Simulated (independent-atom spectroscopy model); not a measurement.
Zr₂CoS₄: ion backscattering

Material: Zr₂CoS₄, density 4.537 g/cm³ (from a DFT-relaxed cell). Calculated for a thin film: kinematic factor at the mean atomic weight, Rutherford cross section in the laboratory frame with L'Ecuyer screening, area = atoms × cross section. Energy loss, isotope splitting and nuclear resonances are left out, resolution is ideal, and atoms about as light as the ion give no peak.

Conditions: 1.5 MeV ⁴He ions, scattering angle 170°.

```
energy (keV)  assignment  relative intensity  kinematic factor  cross section (b/sr)
         911           S                31.3            0.6076                 0.579
        1145          Co                22.7            0.7634                  1.68
        1260          Zr               100.0            0.8401                  3.69
```
